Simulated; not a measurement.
InRu₃N (anti-perovskite, Pm-3m), a = 4.037 Å, b = 4.037 Å, c = 4.037 Å, α = 90.00°, β = 90.00°, γ = 90.00°.

Relaxed with PBEsol.

Task: Decompose the optical modes at the zone centre into irreducible representations, and say which are infrared and Raman allowed.

Result: Point group m-3m: Γ_opt = 3T1u + T2u. Infrared: T1u. Raman: none.

Task: Assign frequencies (DFPT, PBEsol in a plane-wave PAW code).

Result: T1u 97, T2u 133, T1u 165, T1u 286 cm⁻¹.

The start of the workflow was typed in or built on a structure type; neither database checked (COD, Materials Project) lists it. Whether it is the stable phase at ambient conditions was not checked. The cell was relaxed with PBEsol under the symmetry of its start; its stability against distortions is not shown here. The workflow began spin-polarised and lost its moments. As this level gives no gap, phonon frequencies hold no LO–TO term and depend on the k-mesh and smearing (Fermi–Dirac, 0.1 eV here).

Potentials: the earlier of the program's two PAW sets. The files were generated under PBE; for other functionals the program regenerates the frozen cores, and for LDA and PBEsol the local potential too.
